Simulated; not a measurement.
Problem. CoSi in space group P2_13 (No. 198; Co on 4a, Si on 4a) is relaxed with r²SCAN in a plane-wave PAW code. What lattice parameters of the conventional cell result?

Solution. a = 4.383 Å.

Problem. Give the free coordinates with the occupied sites.

Solution. In one choice of origin and axes:

| atom | site | symmetry | x | y | z |
|---|---|---|---|---|---|
| Co | 4a | .3. | 0.1456 | 0.1456 | 0.1456 |
| Si | 4a | .3. | 0.8437 | 0.8437 | 0.8437 |

Problem. Is it a metal or does it have a gap at this level?

Solution. No gap at this level.

The cell was relaxed with r²SCAN under the symmetry of its start. The workflow began spin-polarised and lost its moments.

Potentials: the later of the program's two PAW sets.
